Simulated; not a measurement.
How far is this GaAs5 from the hull?

All numbers below come from DFT PBE, scalar-relativistic, plane waves, PAW. Settings: cutoff 420 eV, Γ-centred meshes spaced at most about 0.3 Å⁻¹, and about 0.25 Å⁻¹ or finer for metals (2π included), Gaussian smearing. No spin polarisation.

The zero of energy is the elements' standard structures at the same level; no fitted shifts are applied.

These are static total energies at zero pressure. The reference form of As is held partly by dispersion forces, which this level lacks.

The competitors are the elements and 2 reference phases of this chemical system (from databases or known types: Ga3As, GaAs), relaxed at the same level; other known phases may be missing.

The candidate was reached from: random cell.

Space group P6/mmm (No. 191). a = 4.925 Å, b = 4.925 Å, c = 5.917 Å, α = 90.00°, β = 90.00°, γ = 120.00°
```tsv
atom	site	symmetry	x	y	z
Ga	1a	6/mmm	0.0000	0.0000	0.0000
As	4h	3m.	0.3333	0.6667	0.7137
As	1b	6/mmm	0.0000	0.0000	0.5000
```

The lowest competing mixture at this composition:

```csv
phase,space group,source,share of atoms,ΔE_f (eV/atom)
As,-,element,0.6667,-0.0005
GaAs,F-43m (No. 216),COD,0.3333,-0.352
```

The lowest database cell of As (-0.0005) lies slightly below the reference, hence the non-zero entry.

Q: What are the hull's energy here, the candidate's formation energy and its margin?

A: The hull lies at -0.118 eV/atom, the weighted sum of the last column. The candidate has 0.299 eV/atom, which is 0.42 eV/atom above it. The candidate matches no cell in the subsets of the Crystallography Open Database and the Materials Project at hand. The margin is far too high for a likely synthesis. It holds As–As pairs (shortest 2.53 Å).
